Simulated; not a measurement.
**NaB: distorted cells**

These are results of an electronic-structure code, DFT PBE, scalar-relativistic, plane waves, PAW, not measurements.

Cutoff 420 eV; k points 14×14×14 on the computed 2-atom cell (Γ-centred); Gaussian smearing, width 0.10 eV; no spin polarisation.

Reference cell:

```xyz
2
Lattice="0.0000 2.6839 2.6839 2.6839 0.0000 2.6839 2.6839 2.6839 0.0000" Properties=species:S:1:pos:R:3 pbc="T T T"
Na    0.0000    0.0000    0.0000
B     2.6839    2.6839    2.6839
```

Each variant moves atoms of this cell by the vectors given, if any (Å), and then applies a symmetric strain (tensor components, Cartesian axes). The reference cell isn't relaxed at this level. Energies are per atom at zero smearing, counted from the lowest variant. Pressure is positive in compression.

1. strain (xx yy zz yz xz xy, %) 3.71 3.71 3.71 0.00 0.00 0.00
2. strain (xx yy zz yz xz xy, %) 2.94 2.94 2.94 0.00 0.00 0.00
3. strain (xx yy zz yz xz xy, %) -3.46 -3.46 -3.46 0.00 0.00 0.00

```csv
variant,ΔE (meV/atom),P (GPa),largest force (eV/Å),gap on mesh (eV),space group
1,5.9,-2.16,0.00,0,Fm-3m
2,?,?,?,?,?
3,10.6,3.63,0.00,0,Fm-3m
```

Question: Give the withheld rows.

Answer:
| variant | ΔE (meV/atom) | P (GPa) | largest force (eV/Å) | gap on mesh (eV) | space group |
| --- | --- | --- | --- | --- | --- |
| 2 | 0.0 | -1.78 | 0.00 | 0 | Fm-3m |

Cost: 3 timed runs behind this (PBE single point; inputs of 2 atoms) needed 0.98 to 1.2 s of wall time each, on one thread (processor not recorded). Launch command: `dft run input.yaml --threads 1 --pin off --max-ram 1331MiB --backend cpu --events-out ev --progress --plain --runs-dir out`. The program was a development build.
